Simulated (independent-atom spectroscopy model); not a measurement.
Simulated ion backscattering from a thin film (Rutherford cross sections with L'Ecuyer screening, mean atomic weights, no energy loss or resonances); ideal resolution, and atoms about as light as the ion give no peak. Conditions: 2 MeV ⁴He ions, scattering angle 160°.

Question: Which composition gives this spectrum?

```tsv
energy (keV)	relative intensity
1146	6.8
1814	100.0
```

In this model the signal per atom, relative to the largest, is 0.0452 for the peak at 1146, 1.00 for the peak at 1814.

A. TbSi₂
B. Tb₅Si₃
C. TbSi
D. Tb₂Si₃

Answer: D. Assignments: 1146 Si, 1814 Tb. Intensity over signal per atom gives Si 6.8/0.0452 ≈ 150, Tb 100.0/1.00 ≈ 100, in the ratio 3 : 2.
